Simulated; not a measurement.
**How much do the gradients of Ba₆LiNb₂IrCl₂O₁₂ depend on the method?**

Cell: a computed structure from the Materials Project (it need not be an observed phase), taken as it stands.

Space group P3m1 (No. 156); a = 5.9636, c = 15.5598 Å, γ = 120.00°.

| site | Wyckoff | site symmetry | x | y | z |
| --- | --- | --- | --- | --- | --- |
| Ba1 | 1a | 3m. | 0.0000 | 0.0000 | 0.3809 |
| Ba2 | 1a | 3m. | 0.0000 | 0.0000 | 0.7872 |
| Ba3 | 1b | 3m. | 0.3333 | 0.6667 | 0.6405 |
| Ba4 | 1b | 3m. | 0.3333 | 0.6667 | 0.9187 |
| Ba5 | 1a | 3m. | 0.0000 | 0.0000 | 0.0359 |
| Ba6 | 1b | 3m. | 0.3333 | 0.6667 | 0.2072 |
| Li | 1a | 3m. | 0.0000 | 0.0000 | 0.2094 |
| Nb8 | 1c | 3m. | 0.6667 | 0.3333 | 0.8173 |
| Nb9 | 1c | 3m. | 0.6667 | 0.3333 | 0.1829 |
| Ir | 1c | 3m. | 0.6667 | 0.3333 | 0.0011 |
| Cl11 | 1b | 3m. | 0.3333 | 0.6667 | 0.4253 |
| Cl12 | 1a | 3m. | 0.0000 | 0.0000 | 0.5816 |
| O13 | 3d | .m. | 0.8216 | 0.6431 | 0.9130 |
| O14 | 3d | .m. | 0.9936 | 0.4968 | 0.7590 |
| O15 | 3d | .m. | 0.8307 | 0.6613 | 0.2469 |
| O18 | 3d | .m. | 0.5149 | 0.0299 | 0.0883 |

One atom of each set is listed.

First run. All values are calculated (DFT, PBE, plane waves and PAW, scalar-relativistic, 420 eV cutoff, Γ-centred 5×5×2 k-points, Fermi–Dirac smearing 0.02 eV), not measured.

```tsv
site	V_zz (10²¹ V/m²)	η
Ba1	-12.96	0.00
Ba2	0.81	0.00
Ba3	-15.39	0.00
Ba4	4.65	0.00
Ba6	-0.17	0.00
Li	0.66	0.00
Nb8	2.78	0.00
Nb9	-0.63	0.00
Ir	8.84	0.00
Cl11	-0.62	0.00
Cl12	0.44	0.00
O13	7.48	0.29
O14	-2.09	0.68
O15	-2.20	0.23
```

Second run. The same atoms and settings, except that the functional is r2SCAN and the cutoff is 500 eV.

(1) Given the first result, estimate the second.

## Answers

(1) 

| site | V_zz | η | change of V_zz |
| --- | --- | --- | --- |
| Ba1 | -13.64 | 0.00 | -0.68 |
| Ba2 | 0.28 | 0.00 | -0.53 |
| Ba3 | -15.97 | 0.00 | -0.58 |
| Ba4 | 4.94 | 0.00 | +0.29 |
| Ba6 | -0.64 | 0.00 | -0.47 |
| Li | 0.69 | 0.00 | +0.03 |
| Nb8 | 2.78 | 0.00 | 0.00 |
| Nb9 | -0.71 | 0.00 | -0.08 |
| Ir | 6.29 | 0.00 | -2.55 |
| Cl11 | -0.84 | 0.00 | -0.22 |
| Cl12 | -0.053 | 0.00 | -0.49 |
| O13 | 7.40 | 0.31 | -0.08 |
| O14 | -2.02 | 0.61 | +0.07 |
| O15 | -2.12 | 0.12 | +0.08 |

The largest change of V_zz is on Ir, from 8.84 to 6.29. In per cent, |V_zz| changes by -65 to +6 on Ba, +3 on Li, 0 to +12 on Nb, -29 on Ir, +35 on Cl, -3 to -1 on O (all sites that start above 0.5). V_zz changes sign on Cl12 (same axis). The table leaves out 2 of the 16 sites, with |V_zz| up to 11.30; their tensors move by 0.26 at most along any direction. The statements above cover all sites.

Spin–orbit coupling is left out, which by the program's warning shifts gradients at and beside heavy atoms such as Ir by some per cent, and by up to a factor of two. With these PAW files V_zz is typically within 2 to 3 % of all-electron values, but misses above 10 % occur on Li.
For the first run: The largest force is 0.5 eV/Å, so the atoms aren't at the calculated equilibrium and relaxing them would move these values.
For the second run: The largest force is 0.8 eV/Å, so the atoms aren't at the calculated equilibrium and relaxing them would move these values.

Time and hardware: of two timed runs behind this (inputs of 24 atoms), the shorter took 2.2 min of wall time and the longer 3.7 min, on 2 threads of Intel Xeon at 2.5 GHz (Skylake/Cascade Lake). Launch command: `dft run input.yaml --threads 2 --pin off --max-ram 5120MiB --backend cpu --events-out ev --progress --plain --runs-dir out`. The hosts were shared, so the times are rough. The program was a development build.
